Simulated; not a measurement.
hypothetical Ir (simple cubic)

```xyz
1
Lattice="2.5703 0.0000 0.0000 0.0000 2.5703 0.0000 0.0000 0.0000 2.5703" Properties=species:S:1:pos:R:3 pbc="T T T"
Ir     0.0000     0.0000     0.0000
```

The slice is a {100} plane (indices of the conventional cell) through the point (0.000, 0.000, 0.000) (fractional), spanned by u = [100] and v = [010] in vectors of this cell: u (2.57 Å) and v (2.57 Å, at 90° to u). It covers one period; positions are fractions (u, v).

Method: PBE (plane waves to 420 eV, PAW, scalar-relativistic). k mesh 18×18×18. Near the nuclei the fields are pseudised (PAW); where an atom keeps semicore shells as valence, they peak there. Ir is run without spin polarisation. Ir was placed on the given prototype; in this space group it isn't among the measured cells at hand, so it is a hypothetical phase, unless it forms under other conditions; the measured ambient cells at hand have space group No. 225. Ir was relaxed with its symmetry unable to fall. Spin-orbit coupling is left out, though Ir is heavy.

Three fields on this plane, each scaled to ten steps between its own extremes (0 low, 9 high; the total valence density on a logarithmic scale, the potential cut 8 eV below its top; x marks points blanked near nuclei; v = 0 in the bottom row):

Map A
```
|xxxxxxxxxxx7799977xxxxxxxxxx|
|xxxxxxxxxxx7799977xxxxxxxxxx|
|xxxxxxxxxxx7789877xxxxxxxxxx|
|xxxxxxxxxxx6789876xxxxxxxxxx|
|xxxxxxxxxx767898767xxxxxxxxx|
|xxxxxxxxxx666888666xxxxxxxxx|
|xxxxxxxxx65567776556xxxxxxxx|
|xxxxxxxx7555566655557xxxxxxx|
|xxxxxxx655444444444556xxxxxx|
|xxxxx7655444333334445567xxxx|
|7777666554432222234455666777|
|7777776654321101123456677777|
|9998888764321000123467888899|
|9999998764320000023467899999|
|9998888764321000123467888899|
|7777776654321101123456677777|
|7777666554432222234455666777|
|xxxxx7655444333334445567xxxx|
|xxxxxxx655444444444556xxxxxx|
|xxxxxxxx7555566655557xxxxxxx|
|xxxxxxxxx65567776556xxxxxxxx|
|xxxxxxxxxx666888666xxxxxxxxx|
|xxxxxxxxxx767898767xxxxxxxxx|
|xxxxxxxxxxx6789876xxxxxxxxxx|
|xxxxxxxxxxx7789877xxxxxxxxxx|
|xxxxxxxxxxx7799977xxxxxxxxxx|
|xxxxxxxxxxx7799977xxxxxxxxxx|
|xxxxxxxxxxx7799977xxxxxxxxxx|
```

Map B
```
|xxxxxxxxxxx9877789xxxxxxxxxx|
|xxxxxxxxxxx9877789xxxxxxxxxx|
|xxxxxxxxxxx9766679xxxxxxxxxx|
|xxxxxxxxxxx8766678xxxxxxxxxx|
|xxxxxxxxxx976555679xxxxxxxxx|
|xxxxxxxxxx865444568xxxxxxxxx|
|xxxxxxxxx86544444568xxxxxxxx|
|xxxxxxxx8754333334578xxxxxxx|
|xxxxxxx875432222234578xxxxxx|
|xxxxx9865432211122345689xxxx|
|9999876543221101122345678999|
|8887765432210000012234567788|
|7776654432110000011234456677|
|7776654432100000001234456677|
|7776654432110000011234456677|
|8887765432210000012234567788|
|9999876543221101122345678999|
|xxxxx9865432211122345689xxxx|
|xxxxxxx875432222234578xxxxxx|
|xxxxxxxx8754333334578xxxxxxx|
|xxxxxxxxx86544444568xxxxxxxx|
|xxxxxxxxxx865444568xxxxxxxxx|
|xxxxxxxxxx976555679xxxxxxxxx|
|xxxxxxxxxxx8766678xxxxxxxxxx|
|xxxxxxxxxxx9766679xxxxxxxxxx|
|xxxxxxxxxxx9877789xxxxxxxxxx|
|xxxxxxxxxxx9877789xxxxxxxxxx|
|xxxxxxxxxxx9877789xxxxxxxxxx|
```

Map C
```
|xxxxxxxxxxx0001000xxxxxxxxxx|
|xxxxxxxxxxx0011100xxxxxxxxxx|
|xxxxxxxxxxx0012100xxxxxxxxxx|
|xxxxxxxxxxx0123210xxxxxxxxxx|
|xxxxxxxxxx002343200xxxxxxxxx|
|xxxxxxxxxx013454310xxxxxxxxx|
|xxxxxxxxx00345654300xxxxxxxx|
|xxxxxxxx0024667664200xxxxxxx|
|xxxxxxx002467777764200xxxxxx|
|xxxxx0002467888887642000xxxx|
|0000001346788999887643100000|
|0000123467889999988764321000|
|0011234567899999998765432110|
|1112345677899999998776543211|
|0011234567899999998765432110|
|0000123467889999988764321000|
|0000001346788999887643100000|
|xxxxx0002467888887642000xxxx|
|xxxxxxx002467777764200xxxxxx|
|xxxxxxxx0024667664200xxxxxxx|
|xxxxxxxxx00345654300xxxxxxxx|
|xxxxxxxxxx013454310xxxxxxxxx|
|xxxxxxxxxx002343200xxxxxxxxx|
|xxxxxxxxxxx0123210xxxxxxxxxx|
|xxxxxxxxxxx0012100xxxxxxxxxx|
|xxxxxxxxxxx0011100xxxxxxxxxx|
|xxxxxxxxxxx0001000xxxxxxxxxx|
|xxxxxxxxxxx0001000xxxxxxxxxx|
```

Q: Assign the maps to these fields: electron localisation function (ELF); valence electron density; electrostatic potential energy of an electron, from the cell's mean.

A: A is the electron localisation function (ELF); B is the valence electron density; C is the electrostatic potential energy of an electron, from the cell's mean.
